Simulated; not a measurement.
SiO$_{2}$:
```cif
data_O4Si2
_chemical_formula_sum 'Si2 O4'
_space_group_name_H-M_alt 'P42/mnm'
_space_group_IT_number 136
_space_group_name_Hall '-P 4n 2n'
_cell_length_a 4.18023
_cell_length_b 4.18023
_cell_length_c 2.66159
_cell_angle_alpha 90.000
_cell_angle_beta 90.000
_cell_angle_gamma 90.000
loop_
_atom_site_label
_atom_site_type_symbol
_atom_site_symmetry_multiplicity
_atom_site_Wyckoff_symbol
_atom_site_fract_x
_atom_site_fract_y
_atom_site_fract_z
_atom_site_occupancy
Si1 Si 2 a 0.00000 0.00000 0.00000 1
O1 O 4 f 0.30628 0.30628 0.00000 1
```

Relaxed at zero pressure with the unnamed program at the HSE06 level (PAW).

Problem. The volume is raised by 6 % and shape and atoms relax at that volume. What pressure results, and how do the axes share the change?

Solution. -14.9 GPa; a 2.6 %, b 2.6 %, c 0.8 %; the energy rises by 23 meV/atom.

Problem. The gap sampled on the k-mesh is 7.77 eV before. And after?

Solution. 6.90 eV.

Problem. Give the new structure.

Solution. 
Space group P4₂/mnm (No. 136); a = 4.2869 Å, b = 4.2869 Å, c = 2.6827 Å, α = 90.00°, β = 90.00°, γ = 90.00°

```csv
atom,site,symmetry,x,y,z
Si,2a,m.mm,0.0000,0.0000,0.0000
O,4f,m.2m,0.3095,0.3095,0.0000
```

The phase is kept; no other phase was compared at this pressure.

Space group P4_2/mnm (rutile). This is a known high-pressure phase of the composition, computed here at zero pressure and temperature. The cell was relaxed with HSE06 under the symmetry of its start; its stability against distortions is not shown here.

Potentials: the later of the program's two PAW sets.
